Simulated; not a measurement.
NaYS2 (space group R-3m)

```
NaYS2
1.0
    1.98778     1.14765     6.61950
   -1.98778     1.14765     6.61950
    0.00000    -2.29529     6.61950
Na Y S
1 1 2
Direct
  0.00000   0.00000   0.00000
  0.50000   0.50000   0.50000
  0.24282   0.24282   0.24282
  0.75718   0.75718   0.75718
```

The slice is a (0001) plane (indices of the conventional cell) through the point (0.757, 0.757, 0.757) (fractional), spanned by u = [1 0 -1] and v = [-1 2 -1] in vectors of this cell: u (3.98 Å) and v (6.89 Å, at 90° to u). It covers one period; positions are fractions (u, v).

Level of theory: r2SCAN (plane waves to 500 eV, PAW, scalar-relativistic). k mesh 10×10×10. Inside the PAW spheres the values are not all-electron values, and peaks at nuclei hang on which shells count as valence. NaYS2 is run without spin polarisation. NaYS2 was relaxed with its symmetry unable to fall.

Task: Predict the map of the electrostatic potential energy of an electron, from the cell's mean on the slice.

Result: 
```
|xxxx4777774xxx|
|xxx066555660xx|
|xx05654345650x|
|56777533357776|
|99987543457899|
|99987655567899|
|99998776778999|
|99998754578999|
|999960xxx06999|
|99970xxxxx0799|
|9995xxxxxxx599|
|8884xxxxxxx488|
|7774xxxxxxx477|
|55660xxxxx0665|
|345650xxx05654|
|33577765677753|
|34578999998754|
|55678999998765|
|67789999999877|
|45789999999875|
|xx06999999960x|
|xxx079999970xx|
|xxxx5999995xxx|
|xxxx4888884xxx|
```
Scale: ten equal steps from 0.51 (start of '0') to 7.00 (end of '9'), in the order '0123456789'. Values: electrostatic potential energy of an electron, from the cell's mean, in eV. The map has 14 points along u (one character each, u = 0 at the left) and 24 along v (v = 0 in the bottom row). Points within 1 Å of a nucleus are blanked (x), as the pseudised field means little there. The zero, the cell's mean, hangs on the PAW cores.
